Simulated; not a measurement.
Relaxed-ion elastic tensor of Ta (diamond, Fd-3m) in GPa (Voigt order), PBEsol (plane waves, PAW); density 11.12 g/cm³, 27.01 Å³ per atom.

```
 2.6   111   111   0.0   0.0   0.0
 111   2.6   111   0.0   0.0   0.0
 111   111   2.6   0.0   0.0   0.0
 0.0   0.0   0.0  -292   0.0   0.0
 0.0   0.0   0.0   0.0  -292   0.0
 0.0   0.0   0.0   0.0   0.0  -292
```

Question: Is the crystal mechanically stable?

Answer: No: the smallest eigenvalue of C is -292 GPa.

The start of the workflow was typed in or built on a structure type; neither database checked (COD, Materials Project) lists it. It is not the phase usual at ambient conditions (space group No. 229). The cell was relaxed with PBEsol under the symmetry of its start. At this level the phase is mechanically unstable. The run is not spin-polarised. As this level gives no gap, shear constants depend on the k-mesh and smearing (Fermi–Dirac, 0.1 eV here). Spin–orbit coupling is left out wherever it is not named.

Potentials: the earlier of the program's two PAW sets. The files were generated under PBE; for other functionals the program regenerates the frozen cores, and for LDA and PBEsol the local potential too.
